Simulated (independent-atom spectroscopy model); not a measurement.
**X-ray reflectivity of Sn / Zr / PbS / CeO₂ / Si**

Simulated: specular X-ray reflectivity by Parratt recursion with Névot-Croce roughness and Henke factors; no beam divergence or background; θ is the grazing angle of incidence, not 2θ. Photon energy 8047.8 eV; layers from the top.

```
layer  density (g/cm³)  thickness (nm)  roughness of its top (nm)
   Sn             6.81            21.3                       0.59
   Zr             6.25            1.61                       0.12
  PbS             6.67            23.2                       0.37
 CeO₂             6.68            50.8                       0.97
   Si             2.33       substrate                       0.19
```

(θ (°), log₁₀ R): (0.060, -0.02), (0.070, -0.02), (0.080, -0.02), (0.090, -0.03), (0.100, -0.03), (0.110, -0.03), (0.120, -0.04), (0.130, -0.04), (0.140, -0.04), (0.150, -0.05), (0.160, -0.05), (0.170, -0.05), (0.180, -0.06), (0.190, -0.06), (0.200, -0.07), (0.210, -0.07), (0.220, -0.08), (0.230, -0.09), (0.240, -0.09), (0.250, -0.10), (0.260, -0.11), (0.270, -0.12), (0.280, -0.13), (0.290, -0.14), (0.300, -0.16), (0.310, -0.18), (0.320, -0.22), (0.330, -0.26), (0.340, -0.33), (0.350, -0.41), (0.360, -0.52), (0.370, -0.65), (0.380, -0.78), (0.390, -0.89), (0.400, -0.99), (0.410, -1.10), (0.420, -1.17), (0.430, -1.23), (0.440, -1.27), (0.450, -1.28)

The reflectivity stays below one half from 0.34° on. Away from its ends the grid shows no minima deeper than 0.02 in log₁₀ R, and log₁₀ R is -1.3 at 0.45°.
